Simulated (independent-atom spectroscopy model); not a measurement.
## Microprobe k-ratios of LiCr₄InS₈

Material: LiCr₄InS₈, density 3.641 g/cm³ (from a DFT-relaxed cell). Simulated microprobe data: single-scattering Monte Carlo (8000 tracks, Dirac elastic cross sections, Joy-Luo stopping), k-ratios against notional pure-element standards, absorption on the way out, no fluorescence or Coster-Kronig feeding. H to Be give no line.

Beam 10 keV at normal incidence, take-off angle 52.5°.

```tsv
line	mass share (%)	k-ratio	k / mass fraction	escaping fraction	mean depth (nm)
Cr Kα	35.5	0.337	0.95	0.98	150
In Lα	19.6	0.156	0.80	0.94	200
S Kα	43.8	0.458	1.05	0.94	220
```

Run: 0.45 s of CPU time on 1 thread of Intel(R) Xeon(R) Processor @ 2.60GHz (shared host), peak memory 0.87 GiB. The time includes the standards where they had not yet been cached.
